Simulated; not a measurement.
Input file for the program:

Input:
```yaml
crystal:
  lattice:
    - [4.3485909667, 0.0, 0.0]
    - [0.1178656667, 0.2510435791, 11.0287247444]
    - [-2.1071058417, -3.9096914408, 0.0]
  atoms:
    - { symbol: Te, position: [0.9872304797, 0.997249881, 0.2672411523] }
    - { symbol: Te, position: [0.2634523043, 0.1748748659, 0.9992759316] }
    - { symbol: Te, position: [0.2525941315, 0.6615223625, 0.9876268192] }
    - { symbol: Se, position: [0.7588121545, 0.3407423142, 0.7645147052] }
    - { symbol: Se, position: [0.7541576073, 0.8276797788, 0.7655682446] }
    - { symbol: Se, position: [0.9837533227, 0.4978407976, 0.2157831473] }
kpoints:
  mp_grid: { grid: [7, 3, 7] }
basis: { xc_grid: 2 }
hamiltonian:
  xc: pbe
  pseudopotentials: { paw: { folder: ./paw }, kind: paw }
scf:
  occupations: { method: gaussian, width: 0.01 }
relax:
  f_tol: 0.01
  max_steps: 60
  cell: { stress_tol: 0.008 }
output: { eigenvalues: true }
```

Output (shortened):

```
Pseudopotential: Te, paw, valence charge 16
Pseudopotential: Se, paw, valence charge 16
Functional definition: PBE
Crystal: 6 atoms, lattice volume = 187.507 Å³
Basis set: ecut = 420 eV, 3679 PW (Γ), exchange–correlation on 60×150×60 points (8 copies of the dense FFT grid, shifted against one another)
Bands: 58, of which v1, the nominal top of the filled ones, is band 48 counted from 1 (47 counted from 0)
Symmetry: 1 space group operations
Space group: P1 (ITA 1), of the structure as read, at distance tolerance 5.7e-5 Å
k-points: 74 of 147 (time reversal used)
SCF 1 converged in 11 iterations: F = -37347.490389 eV  dr2 = 2.47e-8
relax step   1: F+E_penalty+E_count = -37347.49038904 eV  Δ(F+E_penalty+E_count) = +0.000e0 eV  max|allowed force component| = 7.689e-3 eV/Å  Δτ_max = 0.0000 Å  P = +0.016 GPa  Ω = 187.507 Å³  (11 SCF iters, dr2 threshold 1.00e-7 eV, accepted)
Crystal: 6 atoms, lattice volume = 187.850 Å³
Basis set: ecut = 420 eV, 3685 PW (Γ), exchange–correlation on 60×150×60 points (8 copies of the dense FFT grid, shifted against one another)
SCF 2 converged in 7 iterations: F = -37347.490404 eV  dr2 = 3.96e-9
relax step   2: F+E_penalty+E_count = -37347.49040357 eV  Δ(F+E_penalty+E_count) = -1.453e-5 eV  max|allowed force component| = 7.288e-3 eV/Å  Δτ_max = 0.0050 Å  P = -0.026 GPa  Ω = 187.850 Å³  energy of the carried Pulay correction = -4.128e-5 eV  (7 SCF …
Crystal: 6 atoms, lattice volume = 187.756 Å³
SCF 3 converged in 7 iterations: F = -37347.490445 eV  dr2 = 8.02e-10
relax step   3: F+E_penalty+E_count = -37347.49044542 eV  Δ(F+E_penalty+E_count) = -4.185e-5 eV  max|allowed force component| = 2.692e-3 eV/Å  Δτ_max = 0.0017 Å  P = -0.001 GPa  Ω = 187.756 Å³  energy of the carried Pulay correction = -3.046e-5 eV  (7 SCF …
Crystal: 6 atoms, lattice volume = 187.717 Å³
Basis set: ecut = 420 eV, 3683 PW (Γ), exchange–correlation on 60×150×60 points (8 copies of the dense FFT grid, shifted against one another)
SCF 4 converged in 7 iterations: F = -37347.490462 eV  dr2 = 2.57e-10
relax step   4: F+E_penalty+E_count = -37347.49046159 eV  Δ(F+E_penalty+E_count) = -1.616e-5 eV  max|allowed force component| = 2.530e-3 eV/Å  Δτ_max = 0.0008 Å  P = +0.005 GPa  Ω = 187.717 Å³  energy of the carried Pulay correction = -2.615e-5 eV  (7 SCF …
Crystal: 6 atoms, lattice volume = 187.707 Å³
Basis set: ecut = 420 eV, 3687 PW (Γ), exchange–correlation on 60×150×60 points (8 copies of the dense FFT grid, shifted against one another)
SCF 5 converged in 7 iterations: F = -37347.490472 eV  dr2 = 2.28e-10
relax step   5: F+E_penalty+E_count = -37347.49047240 eV  Δ(F+E_penalty+E_count) = -1.082e-5 eV  max|allowed force component| = 3.509e-3 eV/Å  Δτ_max = 0.0010 Å  P = +0.000 GPa  Ω = 187.707 Å³  energy of the carried Pulay correction = -2.569e-5 eV  (7 SCF …
Crystal: 6 atoms, lattice volume = 187.707 Å³
SCF 6 converged in 9 iterations: F = -37347.490495 eV  dr2 = 4.95e-13
relax step   6: F+E_penalty+E_count = -37347.49049542 eV  Δ(F+E_penalty+E_count) = -2.302e-5 eV  max|allowed force component| = 3.508e-3 eV/Å  Δτ_max = 0.0000 Å  P = +0.000 GPa  Ω = 187.707 Å³  stress off target by 4.35e-3 GPa  SCF on the basis re-selected at …
SCF converged after 9 iterations
Free energy (F): -37347.490495 eV
Harris-Foulkes:  -37347.490495 eV  (|F-HF|=0.00e0)
Internal energy: -37347.490495 eV  (E = F + TS)
E sigma→0 (E₀):  -37347.490495 eV
Fermi energy:    7.671891 eV
--- Per-component energies (eV) ---
  E_band       = -2055.613213
  E_kinetic    = 841.022494
  E_local      = -13455.351895  (includes V_loc(G=0)·N_el)
  E_nonlocal   = -867.757814
  E_hartree    = 6870.589137
  E_xc         = -620.498484
  E_vxc        = -573.440313  (∫ρ·V_xc dr)
  E_paw        = -20397.244161  (= ΣΔE_a)
  E_vpaw       = -1741.263079  (= ΣTr[D̂ρ^β])
  E_aug_tail   = -0.000865  (compensation charges beyond the density's cutoff)
  E_ewald      = -9718.248906
  E_smearing   =  0.000000  (= −TS)
  E_closure    = 0.000000  (closes the sum)
  Σ components = -37347.490495   (vs F -37347.490495, Δ=0.00e0)
--- Forces (eV/Å), atoms counted from 1 ---
  atom   1  Te    -0.00042169     0.00027908    -0.00350835
  atom   2  Te     0.00021407     0.00097701     0.00220965
  atom   3  Te    -0.00107251     0.00036071     0.00113105
  atom   4  Se     0.00014025     0.00074757    -0.00078974
  atom   5  Se     0.00075353    -0.00155521     0.00006388
  atom   6  Se     0.00038612    -0.00080902     0.00089372
  max |Σ_I F_I| component: 2.27e-7 eV/Å
--- Stress (GPa, compression-positive) ---
       -0.000096       0.001994       0.002180
        0.001994      -0.002672       0.000543
        0.002180       0.000543       0.002910
  P = ⅓ Tr σ = 0.0000 GPa (0.000 kbar)
--- Band table (eV; the first three rows and the last of 74) ---
  k-point 0: bands = ["-40.8379", "-40.8278", "-40.7231", "-40.7190", "-40.6798", "-40.6675", "-40.6668", "-40.6242", "-40.5907", "-40.5797", "-40.5444", "-40.5209", "-40.5042", "-40.4900", "-40.4756", "-29.9244", "-29.9156", "-29.9126", "-29.9087", …
  k-point 1: bands = ["-40.8378", "-40.8278", "-40.7231", "-40.7190", "-40.6798", "-40.6675", "-40.6668", "-40.6242", "-40.5907", "-40.5797", "-40.5444", "-40.5209", "-40.5042", "-40.4900", "-40.4756", "-29.9244", "-29.9156", "-29.9127", "-29.9087", …
  k-point 2: bands = ["-40.8378", "-40.8278", "-40.7231", "-40.7190", "-40.6798", "-40.6675", "-40.6668", "-40.6242", "-40.5908", "-40.5797", "-40.5444", "-40.5209", "-40.5042", "-40.4900", "-40.4756", "-29.9243", "-29.9156", "-29.9127", "-29.9087", …
  k-point 73: bands = ["-40.8378", "-40.8278", "-40.7230", "-40.7190", "-40.6798", "-40.6675", "-40.6668", "-40.6241", "-40.5908", "-40.5797", "-40.5444", "-40.5208", "-40.5042", "-40.4900", "-40.4756", "-29.9235", "-29.9161", "-29.9119", "-29.9077", …
--- Relaxed structure (5 steps of the walk, 5 accepted, 1 SCFs on fresh bases) ---
  F+E_penalty+E_count = -37347.49049542 eV   max|allowed force component| = 3.508e-3 eV/Å   (the final SCF, on the basis selected at the relaxed cell)
  cell:  # Å, volume = 187.7071 Å³
    - [4.3572749547970115, 0.0035273699871912617, -0.00128654013057463]
    - [0.11504180273263606, 0.2467389046556881, 11.03775461382843]
    - [-2.1144850159064617, -3.9045467292421465, 0.002027281856692222]
  atoms:
    - { symbol: Te, position: [0.9879637111808072, 0.9972810114241522, 0.26749003508569047] }
    - { symbol: Te, position: [0.2628836175711266, 0.17477984507291985, 0.9998782785829358] }
    - { symbol: Te, position: [0.25138965248199163, 0.661583215598076, 0.9873530296008763] }
    - { symbol: Se, position: [0.7593895026065667, 0.34067996203610873, 0.7644670245014071] }
    - { symbol: Se, position: [0.7541162288823141, 0.8277515619553225, 0.7651120943883795] }
    - { symbol: Se, position: [0.9842572872771936, 0.4978344039134206, 0.21570953804071064] }
```

Cost: very roughly 12 core-minutes on shared cores.

The workflow started from a Materials Project entry (that database holds measured and hypothetical structures alike); the Crystallography Open Database copy checked does not list it. Its standing as an ambient phase is unchecked. The PBE relaxation kept the symmetry of its start; its stability against distortions is not shown here. A crystal of weakly bound chains computed without a dispersion correction: the cell and the soft elastic constants depend strongly on that. Spin–orbit coupling is left out wherever it is not named.

Potentials: the earlier of the program's two PAW sets.

The program is a plane-wave DFT code.
